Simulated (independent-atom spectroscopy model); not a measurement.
## X-ray reflectivity of VO₂ / Si

Simulated: specular X-ray reflectivity by Parratt recursion with Névot-Croce roughness and Henke factors; no beam divergence or background; θ is the grazing angle of incidence, not 2θ. Photon energy 17479.3 eV; layers from the top.

```csv
layer,density (g/cm³),thickness (nm),roughness of its top (nm)
VO₂,4.42,21.3,1
Si,2.33,substrate,0.92
```

```
θ (°)  log₁₀ R
 0.07    -0.01
 0.09    -0.01
 0.11    -0.02
 0.13    -0.09
 0.15    -0.53
 0.17    -1.80
 0.19    -1.29
 0.21    -1.62
 0.23    -2.58
 0.25    -2.37
 0.27    -2.19
 0.29    -2.49
 0.31    -3.29
 0.33    -3.26
 0.35    -2.94
 0.37    -3.08
 0.39    -3.66
 0.41    -4.26
 0.43    -3.73
 0.45    -3.67
 0.47    -4.00
 0.49    -4.84
 0.51    -4.69
 0.53    -4.34
 0.55    -4.45
 0.57    -4.97
 0.59    -5.87
 0.61    -5.21
 0.63    -5.05
 0.65    -5.30
 0.67    -6.06
 0.69    -6.43
 0.71    -5.84
 0.73    -5.83
 0.75    -6.22
 0.77    -7.34
 0.79    -6.95
 0.81    -6.57
 0.83    -6.69
 0.85    -7.25
 0.87    -8.82
 0.89    -7.58
 0.91    -7.39
 0.93    -7.63
 0.95    -8.41
```

The reflectivity stays below one half from 0.15° on. Away from its ends the grid shows 9 minima deeper than 0.02 in log₁₀ R, and log₁₀ R is -8.4 at 0.95°.
